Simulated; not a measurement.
Ag₂O:
```
CELL_PARAMETERS angstrom
      4.75662     0.00000     0.00000
      0.00000     4.75662     0.00000
      0.00000     0.00000     4.75662
ATOMIC_POSITIONS crystal
  Ag 0.25000 0.25000 0.75000
  Ag 0.25000 0.75000 0.25000
  Ag 0.75000 0.75000 0.75000
  Ag 0.75000 0.25000 0.25000
  O  0.00000 0.00000 0.00000
  O  0.50000 0.50000 0.50000
```

Relaxed with r²SCAN. Special points in fractions of this cell's reciprocal vectors: Γ (0.000, 0.000, 0.000); X (0.000, 0.500, 0.000); M (0.500, 0.500, 0.000); R (0.500, 0.500, 0.500).

Q: List the band energies nearest the valence-band maximum at these points for the unnamed program at the r²SCAN level (PAW).

A: In eV from the valence-band maximum; about four levels below and three above (degenerate sets whole), none deeper than 8.9 eV; points with the same levels are listed once.

```
k                             below                above
-  --------------------------------  -------------------
Γ  -2.73 -2.73 -2.73 0.00 0.00 0.00       0.24 2.47 2.47
X           -1.60 -1.60 -0.46 -0.46  2.35 2.35 5.15 5.15
M           -1.62 -1.62 -0.81 -0.81  2.45 2.45 4.06 4.06
R           -1.77 -0.68 -0.68 -0.68       2.97 2.97 2.97
```

Space group Pn-3m. The r²SCAN relaxation kept the symmetry of its start. The run is not spin-polarised. Scalar-relativistic: spin–orbit coupling is off unless named, which matters more the heavier the elements.

Potentials: the later of the program's two PAW sets.
